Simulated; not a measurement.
RbBH$_{4}$ in space group F-43m (No. 216; Rb on 4a, B on 4b, H on 16e) at seven volumes, plane-wave PAW r²SCAN, atoms relaxed at each in a fixed cubic cell. One row is withheld.

```csv
V (Å³/atom),P (GPa)
12.636,1.75
13.053,1.05
13.470,?
13.886,0.01
14.303,-0.38
14.719,-0.71
15.136,-0.97
```

Problem. Fit the shown pressures and predict the withheld one.

Solution. Third-order Birch–Murnaghan: P = (3/2)B₀(x^(7/2) − x^(5/2))[1 + (3/4)(B′ − 4)(x − 1)] with x = (V₀/V)^(2/3). Least squares on the six rows gives V₀ = 13.894 Å³/atom, B₀ = 14.27 GPa, B′ = 5.38. At V = 13.470, x = 1.0209 and P = 0.48 GPa. The run itself gave 0.48 GPa.

The first step of the workflow began from a Materials Project structure, measured or hypothetical; the Crystallography Open Database copy checked does not list it. Its standing as an ambient phase is unchecked. The r²SCAN relaxation kept the symmetry of its start; whether a distortion lowers the energy is not shown.

Potentials: the later of the program's two PAW sets.
